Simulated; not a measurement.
A run. Input:

Input:
```yaml
crystal:
  lattice:
    - [5.4665580105, 0.0, 0.0]
    - [0.0, 3.9230039442, 0.0]
    - [0.0, 0.0, 7.3515975462]
  atoms:
    - { symbol: Si, position: [0.2761331529, 0.25, 0.8934951596] }
    - { symbol: Si, position: [0.7238668471, 0.75, 0.1065048404] }
    - { symbol: Si, position: [0.2238668471, 0.75, 0.3934951596] }
    - { symbol: Si, position: [0.7761331529, 0.25, 0.6065048404] }
    - { symbol: Rh, position: [0.5266402633, 0.75, 0.8044778847] }
    - { symbol: Rh, position: [0.4733597367, 0.25, 0.1955221153] }
    - { symbol: Rh, position: [0.9733597367, 0.25, 0.3044778847] }
    - { symbol: Rh, position: [0.0266402633, 0.75, 0.6955221153] }
    - { symbol: Rh, position: [0.8418746443, 0.25, 0.9300779285] }
    - { symbol: Rh, position: [0.1581253557, 0.75, 0.0699220715] }
    - { symbol: Rh, position: [0.6581253557, 0.75, 0.4300779285] }
    - { symbol: Rh, position: [0.3418746443, 0.25, 0.5699220715] }
kpoints:
  mp_grid: { grid: [8, 11, 6] }
hamiltonian:
  xc: r2scan
  pseudopotentials: { kind: paw }
scf:
  occupations: { method: gaussian, width: 0.05 }
relax:
  f_tol: 0.01
  max_steps: 60
  cell: { stress_tol: 0.015 }
output: { eigenvalues: true }
```

Output (shortened):

```
Pseudopotential: Si, paw, valence charge 4
Pseudopotential: Rh, paw, valence charge 17
Functional definition: r2SCAN
Crystal: 12 atoms, lattice volume = 157.657 Å³
Basis set: ecut = 500 eV, 3983 PW (Γ), exchange–correlation on 160×120×216 points (64 copies of the dense FFT grid, shifted against one another)
Bands: 92, of which v1, the nominal top of the filled ones, is band 76 counted from 1 (75 counted from 0)
Symmetry: 8 space group operations
Space group: Pnma (ITA 62), of the structure as read, at distance tolerance 5.4e-5 Å
k-points: 120 of 528
SCF 1 converged in 8 iterations: F = -53887.434085 eV  dr2 = 4.71e-8
relax step   1: F+E_penalty+E_count = -53887.43408495 eV  Δ(F+E_penalty+E_count) = +0.000e0 eV  max|allowed force component| = 1.514e-2 eV/Å  Δτ_max = 0.0000 Å  P = -0.036 GPa  Ω = 157.657 Å³  (8 SCF iters, dr2 threshold 1.00e-7 eV, accepted)
Crystal: 12 atoms, lattice volume = 157.585 Å³
Basis set: ecut = 500 eV, 3991 PW (Γ), exchange–correlation on 160×120×216 points (64 copies of the dense FFT grid, shifted against one another)
SCF 2 converged in 6 iterations: F = -53887.434315 eV  dr2 = 4.13e-8
relax step   2: F+E_penalty+E_count = -53887.43431512 eV  Δ(F+E_penalty+E_count) = -2.302e-4 eV  max|allowed force component| = 1.475e-2 eV/Å  Δτ_max = 0.0030 Å  P = +0.050 GPa  Ω = 157.585 Å³  energy of the carried Pulay correction = +1.509e-5 eV  (6 SCF …
Crystal: 12 atoms, lattice volume = 157.618 Å³
SCF 3 converged in 6 iterations: F = -53887.434412 eV  dr2 = 1.07e-8
relax step   3: F+E_penalty+E_count = -53887.43441234 eV  Δ(F+E_penalty+E_count) = -9.722e-5 eV  max|allowed force component| = 4.580e-3 eV/Å  Δτ_max = 0.0013 Å  P = -0.026 GPa  Ω = 157.618 Å³  energy of the carried Pulay correction = +8.191e-6 eV  (6 SCF …
Crystal: 12 atoms, lattice volume = 157.587 Å³
SCF 4 converged in 7 iterations: F = -53887.434454 eV  dr2 = 7.63e-10
relax step   4: F+E_penalty+E_count = -53887.43445394 eV  Δ(F+E_penalty+E_count) = -4.160e-5 eV  max|allowed force component| = 1.966e-3 eV/Å  Δτ_max = 0.0012 Å  P = -0.002 GPa  Ω = 157.587 Å³  energy of the carried Pulay correction = +1.460e-5 eV  (7 SCF …
Crystal: 12 atoms, lattice volume = 157.572 Å³
SCF 5 converged in 8 iterations: F = -53887.434464 eV  dr2 = 1.96e-10
relax step   5: F+E_penalty+E_count = -53887.43446424 eV  Δ(F+E_penalty+E_count) = -1.030e-5 eV  max|allowed force component| = 3.382e-3 eV/Å  Δτ_max = 0.0020 Å  P = -0.010 GPa  Ω = 157.572 Å³  energy of the carried Pulay correction = +1.771e-5 eV  (8 SCF …
Crystal: 12 atoms, lattice volume = 157.572 Å³
SCF 6 converged in 6 iterations: F = -53887.434448 eV  dr2 = 4.16e-12
relax step   6: F+E_penalty+E_count = -53887.43444761 eV  Δ(F+E_penalty+E_count) = +1.663e-5 eV  max|allowed force component| = 3.381e-3 eV/Å  Δτ_max = 0.0000 Å  P = -0.010 GPa  Ω = 157.572 Å³  stress off target by 1.43e-2 GPa  SCF on the basis re-selected at …
SCF converged after 6 iterations
Free energy (F): -53887.434448 eV
Harris-Foulkes:  -53887.434448 eV  (|F-HF|=7.28e-12)
Internal energy: -53887.421134 eV  (E = F + TS)
E sigma→0 (E₀):  -53887.427791 eV
Entropy (-TS):   -0.013313 eV (-1.109 meV/atom)
Fermi energy:    19.355751 eV
--- Per-component energies (eV) ---
  E_band       = -983.526495
  E_kinetic    = 4785.791860
  E_local      = -15120.162554  (includes V_loc(G=0)·N_el)
  E_nonlocal   = 2941.361203
  E_hartree    = 5590.793190
  E_xc         = -1953.675754
  E_vxc        = -2735.545004  (∫ρ·V_xc dr)
  E_paw        = -30917.616371  (= ΣΔE_a)
  E_vpaw       = -2217.801829  (= ΣTr[D̂ρ^β])
  E_aug_tail   = 0.004930  (compensation charges beyond the density's cutoff)
  E_vtau       = 181.238525  (kinetic-family band-sum trace: ∫τ·v_τ [+ j·A + Jᵃ·Aᵃ] dr)
  E_ewald      = -19210.652232
  E_core_change = -3.265407  (= ΣΔE_core)
  E_smearing   = -0.013313  (= −TS)
  E_closure    =  0.000000  (closes the sum)
  Σ components = -53887.434448   (vs F -53887.434448, Δ=0.00e0)
--- Forces (eV/Å), atoms counted from 1 ---
  atom   1  Si     0.00013085     0.00000000    -0.00338096
  atom   2  Si    -0.00013085     0.00000000     0.00338096
  atom   3  Si    -0.00013085     0.00000000    -0.00338096
  atom   4  Si     0.00013085     0.00000000     0.00338096
  atom   5  Rh    -0.00090488     0.00000000     0.00102864
  atom   6  Rh     0.00090488     0.00000000    -0.00102864
  atom   7  Rh     0.00090488     0.00000000     0.00102864
  atom   8  Rh    -0.00090488     0.00000000    -0.00102864
  atom   9  Rh    -0.00172742     0.00000000    -0.00115423
  atom  10  Rh     0.00172742     0.00000000     0.00115423
  atom  11  Rh     0.00172742     0.00000000    -0.00115423
  atom  12  Rh    -0.00172742     0.00000000     0.00115423
  max |Σ_I F_I| component: 1.73e-17 eV/Å
--- Stress (GPa, compression-positive) ---
       -0.007888       0.000000       0.000000
        0.000000      -0.008017       0.000000
        0.000000       0.000000      -0.014290
  P = ⅓ Tr σ = -0.0101 GPa (-0.101 kbar)
--- Band table (eV; the first three rows and the last of 120) ---
  k-point 0: bands = ["-61.4447", "-61.4338", "-61.4118", "-61.4093", "-61.3045", "-61.2972", "-61.2876", "-61.2866", "-28.7225", "-28.6988", "-28.6734", "-28.6504", "-28.6444", "-28.6213", "-28.6130", "-28.6114", "-28.5888", "-28.5812", "-28.5027", …
  k-point 1: bands = ["-61.4441", "-61.4346", "-61.4116", "-61.4094", "-61.3040", "-61.2977", "-61.2875", "-61.2867", "-28.7193", "-28.6956", "-28.6750", "-28.6537", "-28.6514", "-28.6291", "-28.6276", "-28.5910", "-28.5824", "-28.5723", "-28.5119", …
  k-point 2: bands = ["-61.4422", "-61.4368", "-61.4109", "-61.4097", "-61.3026", "-61.2990", "-61.2874", "-61.2868", "-28.7102", "-28.6860", "-28.6800", "-28.6677", "-28.6612", "-28.6513", "-28.6156", "-28.5881", "-28.5670", "-28.5486", "-28.5281", …
  k-point 119: bands = ["-61.4237", "-61.4237", "-61.4203", "-61.4203", "-61.2966", "-61.2966", "-61.2966", "-61.2966", "-28.7022", "-28.7022", "-28.7003", "-28.7003", "-28.6504", "-28.6504", "-28.6361", "-28.6361", "-28.5534", "-28.5534", "-28.5397", …
--- Relaxed structure (5 steps of the walk, 5 accepted, 1 SCFs on fresh bases) ---
  F+E_penalty+E_count = -53887.43444761 eV   max|allowed force component| = 3.381e-3 eV/Å   (the final SCF, on the basis selected at the relaxed cell)
  cell:  # Å, volume = 157.5722 Å³
    - [5.4584476849786565, 0.0, 0.0]
    - [0.0, 3.9200204375476546, 0.0]
    - [0.0, 0.0, 7.364143184841175]
  atoms:
    - { symbol: Si, position: [0.27668794978878225, 0.24999999999999997, 0.8934203668817706] }
    - { symbol: Si, position: [0.7233120502112178, 0.75, 0.10657963311822946] }
    - { symbol: Si, position: [0.22331205021121775, 0.75, 0.3934203668817705] }
    - { symbol: Si, position: [0.7766879497887821, 0.24999999999999997, 0.6065796331182296] }
    - { symbol: Rh, position: [0.5270003585123991, 0.75, 0.8040021318034477] }
    - { symbol: Rh, position: [0.4729996414876009, 0.24999999999999997, 0.19599786819655232] }
    - { symbol: Rh, position: [0.9729996414876008, 0.24999999999999997, 0.30400213180344765] }
    - { symbol: Rh, position: [0.027000358512399188, 0.75, 0.6959978681965523] }
    - { symbol: Rh, position: [0.8415023579022236, 0.24999999999999997, 0.9302983546124584] }
    - { symbol: Rh, position: [0.15849764209777628, 0.75, 0.06970164538754174] }
    - { symbol: Rh, position: [0.6584976420977763, 0.75, 0.4302983546124583] }
    - { symbol: Rh, position: [0.34150235790222366, 0.24999999999999997, 0.5697016453875416] }
```

Cost: around 12 core-minutes (rough) on shared cores.

The workflow started from a Materials Project entry (that database holds measured and hypothetical structures alike); the Crystallography Open Database copy checked does not list it. Its standing as an ambient phase is unchecked. The cell was relaxed with r²SCAN under the symmetry of its start; whether a distortion lowers the energy is not shown. No spin polarisation was allowed. Scalar-relativistic: spin–orbit coupling is off unless named, which matters more the heavier the elements.

Potentials: the later of the program's two PAW sets.

The program is a plane-wave DFT code.
